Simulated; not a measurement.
SnSe (rock salt, space group No. 225) at seven volumes, PBE in a plane-wave PAW code, scaled uniformly. One row is withheld.

```csv
V (Å³/atom),P (GPa)
25.272,5.79
26.105,3.61
26.939,1.74
27.772,0.14
28.605,-1.22
29.438,?
30.271,-3.38
```

### Question
Fit the shown pressures and predict the withheld one.

### Answer
P = (3/2)B₀(x^(7/2) − x^(5/2))[1 + (3/4)(B′ − 4)(x − 1)] with x = (V₀/V)^(2/3). Least squares on the six rows gives V₀ = 27.854 Å³/atom, B₀ = 48.4 GPa, B′ = 4.23. At V = 29.438, x = 0.9638 and P = -2.38 GPa. The run itself gave -2.38 GPa.

Space group Fm-3m (rock salt). A made-up cell: these elements were put on the sites of a structure type; the Crystallography Open Database files this formula in space group No. 225, but the cells were not matched. It is not the phase usual at ambient conditions (space group No. 62). Symmetry was held in the PBE relaxation; whether a distortion lowers the energy is not shown. Spin–orbit coupling is left out wherever it is not named.

Potentials: the later of the program's two PAW sets.
